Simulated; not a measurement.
SrIr$_{2}$ (cubic Laves, MgCu2 type)

```cif
data_Ir16Sr8
_chemical_formula_sum 'Sr8 Ir16'
_space_group_name_H-M_alt 'Fd-3m :1'
_space_group_IT_number 227
_space_group_name_Hall 'F 4d 2 3 -1d'
_cell_length_a 7.74588
_cell_length_b 7.74588
_cell_length_c 7.74588
_cell_angle_alpha 90.000
_cell_angle_beta 90.000
_cell_angle_gamma 90.000
loop_
_atom_site_label
_atom_site_type_symbol
_atom_site_symmetry_multiplicity
_atom_site_Wyckoff_symbol
_atom_site_fract_x
_atom_site_fract_y
_atom_site_fract_z
_atom_site_occupancy
Sr1 Sr 8 a 0.00000 0.00000 0.00000 1
Ir1 Ir 16 d 0.62500 0.62500 0.62500 1
```
(The calculation used a cell of 6 atoms; values per cell refer to that cell.)

E(V) scan at fixed shape, V₀ the volume above. Symmetry pins the atoms to their sites.

The numbers are results of PBE (plane waves to 420 eV, PAW, scalar-relativistic), not measurements. k mesh 11×11×11 (Γ-centred), Fermi-Dirac smearing 0.05 eV. E stands for the smeared free energy. Compression counts positive. Spin-orbit coupling is left out, though Ir is heavy. SrIr2 is run without spin polarisation. SrIr2 was relaxed with its symmetry unable to fall. The zero of ΔE is the relaxed starting cell.

```tsv
V (Å³/cell)	ΔE (kJ/mol of atoms)	P (GPa)
97.60	30.8	39.0
100.69	20.2	29.7
103.79	12.2	21.8
106.89	6.5	15.0
109.99	2.7	9.2
113.09	0.6	4.3
116.19	0.0	0.0
119.28	0.6	-3.6
122.38	2.2	-6.8
125.48	4.7	-9.4
128.58	8.0	-11.7
131.68	12.0	-13.6
134.78	16.5	-15.3
```

Summary:

- Pressure at the smallest volume = 39.0 GPa
- Energy cost of the largest compression = 319 meV/atom
- Energy cost of the largest expansion = 171 meV/atom
- Bulk modulus B₀ (third-order Birch-Murnaghan fit) = 147 GPa
- Pressure derivative B₀′ (fit) = 4.8
- Equilibrium volume of the fit = 19.37 Å³/atom
- Pressure for 5 % compression (fit) = 8.5 GPa

The 13 points together took around 3.0 core-minutes (rough).

(A scan under strain: stresses follow from slopes of the energy per volume, elastic moduli from its curvatures.)
